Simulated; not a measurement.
The start is a randomly generated symmetric cell of NiO (space group No. 43). The cell and all atomic positions are relaxed at zero pressure with PBE (plane waves to 420 eV, PAW, scalar-relativistic). The first steps use a coarse 7×7×7 k-mesh.

The start:
```
CELL_PARAMETERS angstrom
      0.00000     2.75142     2.98500
      2.65783     0.00000     2.98500
      2.65783     2.75142     0.00000
ATOMIC_POSITIONS crystal
  Ni 0.92378 0.92378 0.57622
  Ni 0.67378 0.67378 0.32622
  O  0.50356 0.50356 0.99644
  O  0.25356 0.25356 0.74644
```
Spin-polarised start, with parallel moments on Ni.

**Question.** What pressure does the first self-consistent step give?

**Answer.** -12 GPa (negative: the cell is under tension).

**Question.** What is the largest force in the starting geometry, and on which atom (counted from 1)?

**Answer.** About 0.9 eV/Å, on Ni1, Ni2, O3, O4 (atoms numbered as listed).

**Question.** What symmetry does the relaxed structure have?

**Answer.** The space group goes from Fdd2 (No. 43) to I4₁md (No. 109), with 4 atoms in the primitive magnetic cell.

**Question.** By how much does the energy per atom fall from start to end?

**Answer.** 1.11 eV/atom.

**Question.** How does the volume per atom move from start to end?

**Answer.** +24.3 %, from 10.91 to 13.56 Å³/atom.

**Question.** How do the shortest distances between atoms change?

**Answer.** The closest pairs of elements (up to four, under 3.6 Å), start → end: Ni–O 2.17 → 1.78 Å; Ni–Ni 2.43 → 2.84 Å; O–O 2.43 → 2.84 Å.

**Question.** What band gap does the relaxed structure have at this level?

**Answer.** No gap (metallic).

**Question.** What magnetic moments remain?

**Answer.** Net 0.40 μB/atom, ferromagnetic.

Final values are on a 14×14×14 k-mesh of the relaxed cell. Spin state reached: ferromagnetic (net 0.40 μB/atom), from parallel starting moments; other spin orders were not run from this start. Real NiO is an antiferromagnetic insulator. The d or f electrons are treated with no Hubbard U. A magnetic insulating state can be missed without it.

The run could not lose the symmetry of its start, so the end can be a saddle point.

The relaxed structure here is a generated cell of NiO: the first start was made by a random draw of sites in a space group, and the end was not matched to a known phase here, so it may be hypothetical. Known forms of NiO include space group No. 225.
